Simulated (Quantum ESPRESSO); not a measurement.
Band energies of Ca₂Ge

```xyz
3
Lattice="0.0000 3.5562 3.5562 3.5562 0.0000 3.5562 3.5562 3.5562 0.0000" Properties=species:S:1:pos:R:3 pbc="T T T"
Ca     5.3342     5.3342     5.3342
Ca     1.7781     1.7781     1.7781
Ge     0.0000     0.0000     0.0000
```

PBE (stringent potentials; pw.x of Quantum ESPRESSO, ONCV potentials, no spin-orbit coupling); path ΓXWKΓLUWLK,UX; energies in eV from the valence-band maximum.

| k (1/Å) | point | band 17 | band 18 | band 19 | band 20 | band 21 | band 22 | band 23 | band 24 |
|---|---|---|---|---|---|---|---|---|---|
| 0.00 | Γ | -21.55 | -7.32 | -0.42 | -0.42 | -0.42 | 1.39 | 1.92 | 1.92 |
| 0.22 |  | -21.55 | -7.22 | -0.92 | -0.36 | -0.36 | 1.87 | 2.00 | 2.22 |
| 0.55 |  | -21.53 | -6.81 | -1.76 | -0.13 | -0.13 | 1.21 | 2.36 | 2.50 |
| 0.88 | X | -21.51 | -6.56 | -1.99 | 0.00 | 0.00 | 0.53 | 1.80 | 2.60 |
| 1.21 |  | -21.52 | -6.55 | -1.54 | -0.86 | -0.30 | 1.07 | 2.48 | 2.72 |
| 1.33 | W | -21.52 | -6.55 | -1.23 | -1.23 | -0.33 | 1.15 | 2.67 | 2.67 |
| 1.64 | K | -21.52 | -6.57 | -1.60 | -0.93 | -0.01 | 0.99 | 2.46 | 2.80 |
| 1.95 |  | -21.53 | -6.75 | -1.59 | -0.73 | -0.09 | 1.77 | 2.49 | 3.06 |
| 2.26 |  | -21.54 | -7.13 | -1.18 | -0.35 | -0.30 | 2.01 | 2.02 | 2.72 |
| 2.57 | Γ | -21.55 | -7.32 | -0.42 | -0.42 | -0.42 | 1.39 | 1.92 | 1.92 |
| 2.90 |  | -21.57 | -7.11 | -1.26 | -0.29 | -0.29 | 2.06 | 2.06 | 2.71 |
| 3.23 |  | -21.60 | -6.77 | -1.93 | -0.09 | -0.09 | 2.44 | 2.44 | 2.78 |
| 3.34 | L | -21.61 | -6.73 | -1.97 | -0.08 | -0.08 | 2.51 | 2.51 | 2.74 |
| 3.56 |  | -21.56 | -6.69 | -1.83 | -0.47 | -0.06 | 1.84 | 2.63 | 2.97 |
| 3.88 | U | -21.52 | -6.57 | -1.60 | -0.93 | -0.01 | 0.99 | 2.46 | 2.80 |
| 4.19 | W | -21.52 | -6.55 | -1.23 | -1.23 | -0.33 | 1.15 | 2.67 | 2.67 |
| 4.46 |  | -21.54 | -6.63 | -1.61 | -0.86 | -0.10 | 1.42 | 2.69 | 2.93 |
| 4.73 |  | -21.60 | -6.73 | -1.95 | -0.16 | -0.07 | 2.31 | 2.53 | 2.83 |
| 4.82 | L | -21.61 | -6.73 | -1.97 | -0.08 | -0.08 | 2.51 | 2.51 | 2.74 |
| 4.97 |  | -21.58 | -6.71 | -1.90 | -0.30 | -0.07 | 2.07 | 2.57 | 2.94 |
| 5.20 |  | -21.53 | -6.62 | -1.58 | -0.94 | -0.03 | 1.29 | 2.72 | 2.81 |
| 5.36 | K | -21.52 | -6.57 | -1.60 | -0.93 | -0.01 | 0.99 | 2.46 | 2.80 |
| 5.36 | U | -21.52 | -6.57 | -1.60 | -0.93 | -0.01 | 0.99 | 2.46 | 2.80 |
| 5.67 | X | -21.51 | -6.56 | -1.99 | 0.00 | 0.00 | 0.53 | 1.80 | 2.60 |

The PBE gap is direct, 0.53 eV at X. Another valence extremum on the path lies within 0.02 eV, too close to call.

Spin-orbit splittings are left out.

Geometry relaxed with PBEsol.

The structure is a Materials Project entry; no match was found in the copy of COD used, and its stability was not checked.
